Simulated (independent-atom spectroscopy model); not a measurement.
## X-ray reflectivity of Bi₂Se₃ / ZrO₂ / Si

Calculated: specular X-ray reflectivity by Parratt recursion with Névot-Croce roughness and Henke factors; no beam divergence or background; θ is the grazing angle of incidence, not 2θ. Photon energy 10000 eV; layers from the top.

```csv
layer,density (g/cm³),thickness (nm),roughness of its top (nm)
Bi₂Se₃,6.04,1.8,0.47
ZrO₂,4.98,41.1,0.6
Si,2.33,substrate,0.18
```

| θ (°) | log₁₀ R |
| --- | --- |
| 0.07 | -0.01 |
| 0.09 | -0.02 |
| 0.11 | -0.02 |
| 0.13 | -0.02 |
| 0.15 | -0.03 |
| 0.17 | -0.04 |
| 0.19 | -0.04 |
| 0.21 | -0.06 |
| 0.23 | -0.08 |
| 0.25 | -0.24 |
| 0.27 | -0.63 |
| 0.29 | -1.13 |
| 0.31 | -1.15 |
| 0.33 | -1.19 |
| 0.35 | -2.06 |
| 0.37 | -1.50 |
| 0.39 | -1.59 |
| 0.41 | -2.41 |
| 0.43 | -1.95 |
| 0.45 | -1.83 |
| 0.47 | -2.36 |
| 0.49 | -2.59 |
| 0.51 | -2.12 |
| 0.53 | -2.27 |
| 0.55 | -3.02 |
| 0.57 | -2.63 |
| 0.59 | -2.37 |
| 0.61 | -2.67 |
| 0.63 | -3.39 |
| 0.65 | -2.77 |
| 0.67 | -2.62 |
| 0.69 | -3.02 |
| 0.71 | -3.59 |
| 0.73 | -2.94 |
| 0.75 | -2.86 |
| 0.77 | -3.32 |
| 0.79 | -3.75 |
| 0.81 | -3.12 |
| 0.83 | -3.07 |
| 0.85 | -3.57 |
| 0.87 | -3.94 |
| 0.89 | -3.30 |
| 0.91 | -3.27 |
| 0.93 | -3.78 |
| 0.95 | -4.14 |
| 0.97 | -3.48 |
| 0.99 | -3.44 |
| 1.01 | -3.96 |
| 1.03 | -4.36 |
| 1.05 | -3.66 |

The reflectivity stays below one half from 0.27° on. Away from its ends the grid shows 10 minima deeper than 0.02 in log₁₀ R, and log₁₀ R is -3.7 at 1.05°.
